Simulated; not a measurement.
A plane-wave DFT run (scalar-relativistic PAW potentials unless the input names others): input and command.

```yaml
crystal:
  lattice:
    - [0.0, 0.0, -4.8462010679]
    - [-4.914564385, -2.8374250706, 0.0]
    - [0.0, 5.6748501413, 0.0]
  atoms:
    - { symbol: Tl, position: [0.75, 0.6666666667, 0.6666666667] }
    - { symbol: Ga, position: [0.75, 1.0, 0.3333333333] }
    - { symbol: Tl, position: [0.75, 0.3333333333, 1.0] }
    - { symbol: Ga, position: [0.25, 0.3034307372, 0.3333333333] }
    - { symbol: Ga, position: [0.25, 0.6965692628, 1.0299025961] }
    - { symbol: Ga, position: [0.25, 1.0, 0.6367640705] }
basis:
  ecutwfc: 420
kpoints:
  mp_grid: { grid: [8, 9, 9] }
hamiltonian:
  xc: pbe
  dispersion: d3bj
scf:
  occupations: { method: fixed }
  max_iter: 80
output:
  forces: true
  eigenvalues: true
  stress: true
```

```bash
dft run input.yaml --threads 1 --pin off --max-ram 2560MiB --backend cpu --events-out ev --progress --plain --runs-dir out
```

Abridged log:
```
Basis set: ecut = 420 eV, 2657 PW (Γ), exchange–correlation on 72×80×80 points (8 copies of the dense FFT grid, shifted against one another)
Bands: 47, of which v1, the nominal top of the filled ones, is band 39 counted from 1 (38 counted from 0)
Symmetry: 12 space group operations
k-points: 60 of 648 (time reversal used)
SCF iter   1: F=—  HF=-38020.978476 eV  |F-HF|=—  |Δ(HF+E_count)|=         —  Δρ=1.55e-3  dr2=6.04e-3  ethr=1.77e-3  ⟨swp⟩=4.9  Hψ=9212  notcnv=0  defer=339
SCF iter   2: F=—  HF=-38020.975026 eV  |F-HF|=—  |Δ(HF+E_count)|=   3.45e-3  Δρ=9.02e-4  dr2=1.84e-3  ethr=7.74e-6  ⟨swp⟩=2.2  Hψ=3837  notcnv=0  defer=354
SCF iter   3: F=—  HF=-38020.975023 eV  |F-HF|=—  |Δ(HF+E_count)|=   2.53e-6  Δρ=6.17e-4  dr2=4.74e-4  ethr=2.35e-6  ⟨swp⟩=2.0  Hψ=5128  notcnv=0  defer=354
SCF iter   4: F=—  HF=-38020.974761 eV  |F-HF|=—  |Δ(HF+E_count)|=   2.62e-4  Δρ=2.34e-4  dr2=1.79e-4  ethr=6.08e-7  ⟨swp⟩=2.0  Hψ=4024  notcnv=0  defer=218
SCF iter   5: F=—  HF=-38020.974809 eV  |F-HF|=—  |Δ(HF+E_count)|=   4.75e-5  Δρ=3.42e-4  dr2=4.00e-4  ethr=2.29e-7  ⟨swp⟩=2.0  Hψ=3102  notcnv=0  defer=160  recentre
SCF iter   6: F=—  HF=-38020.974757 eV  |F-HF|=—  |Δ(HF+E_count)|=   5.13e-5  Δρ=2.57e-4  dr2=2.22e-4  ethr=2.29e-7  ⟨swp⟩=1.4  Hψ=2711  notcnv=0  defer=160
SCF iter   7: F=—  HF=-38020.974752 eV  |F-HF|=—  |Δ(HF+E_count)|=   4.97e-6  Δρ=1.80e-4  dr2=1.19e-4  ethr=2.29e-7  ⟨swp⟩=1.2  Hψ=2683  notcnv=0  defer=160
SCF iter   8: F=—  HF=-38020.974746 eV  |F-HF|=—  |Δ(HF+E_count)|=   6.03e-6  Δρ=1.74e-4  dr2=1.12e-4  ethr=1.52e-7  ⟨swp⟩=1.0  Hψ=2662  notcnv=0  defer=158
   ...
SCF iter  73: F=—  HF=-38020.974742 eV  |F-HF|=—  |Δ(HF+E_count)|=   2.65e-6  Δρ=2.35e-4  dr2=1.68e-4  ethr=9.42e-8  ⟨swp⟩=1.0  Hψ=2662  notcnv=0  defer=158
SCF iter  74: F=—  HF=-38020.974751 eV  |F-HF|=—  |Δ(HF+E_count)|=   9.45e-6  Δρ=1.70e-4  dr2=1.18e-4  ethr=9.42e-8  ⟨swp⟩=1.0  Hψ=2663  notcnv=0  defer=158
SCF iter  75: F=—  HF=-38020.974748 eV  |F-HF|=—  |Δ(HF+E_count)|=   3.14e-6  Δρ=1.66e-4  dr2=1.08e-4  ethr=9.42e-8  ⟨swp⟩=1.0  Hψ=2662  notcnv=0  defer=158
SCF iter  76: F=—  HF=-38020.974745 eV  |F-HF|=—  |Δ(HF+E_count)|=   3.50e-6  Δρ=1.60e-4  dr2=9.69e-5  ethr=9.42e-8  ⟨swp⟩=1.0  Hψ=2662  notcnv=0  defer=158
SCF iter  77: F=—  HF=-38020.974748 eV  |F-HF|=—  |Δ(HF+E_count)|=   3.39e-6  Δρ=1.64e-4  dr2=1.03e-4  ethr=9.42e-8  ⟨swp⟩=1.0  Hψ=2662  notcnv=0  defer=158
SCF iter  78: F=—  HF=-38020.974744 eV  |F-HF|=—  |Δ(HF+E_count)|=   3.94e-6  Δρ=1.53e-4  dr2=8.97e-5  ethr=9.42e-8  ⟨swp⟩=7.3  Hψ=9106  notcnv=0
SCF iter  79: F=—  HF=-38020.974745 eV  |F-HF|=—  |Δ(HF+E_count)|=   1.04e-6  Δρ=1.48e-4  dr2=9.80e-5  ethr=9.42e-8  ⟨swp⟩=2.0  Hψ=6916  notcnv=0
SCF iter  80: F=—  HF=-38020.974741 eV  |F-HF|=—  |Δ(HF+E_count)|=   4.41e-6  Δρ=2.22e-4  dr2=1.04e-4  ethr=9.42e-8  ⟨swp⟩=1.9  Hψ=6572  notcnv=0
Error: did not converge after 80 iterations: dr2 = 1.04e-4 (threshold 1.00e-7), under the density mixer `msr1`, which `scf.mixing.algorithm: auto` chose by the deck's other keys (type `scf.mixing.algorithm: msr1` to keep it); at k-index 11, counted from 0 in this SCF's own list of k-points, the highest band that the last eigensolve's fill by count filled, 9.449279 eV, and the lowest that it left empty, 9.449279 eV, lay 6.805e-12 eV apart, the closest at any k-point: where those lie closer than the levels still move from one iteration to the next, and no symmetry of the run holds them equal, su ...
```

What is wrong with this input?

The fault is fixed occupations on a metal: they fill the same number of bands at every k-point, while the true filling differs from point to point (scf.occupations: {"method": "gaussian", "width": 0.1} → {"method": "fixed"}, the first being the value of the sound run). Setting it back cures it. The run stopped without converging. A reference run on usual settings, whose relaxation ended at this geometry, converged, and the end of its own relaxation has pressure -0.01 GPa, largest force 0.002 eV/Å, no gap on the mesh.

It took 5.6 min on 1 thread of Arm Neoverse N1 (shared host), peak memory 0.49 GiB.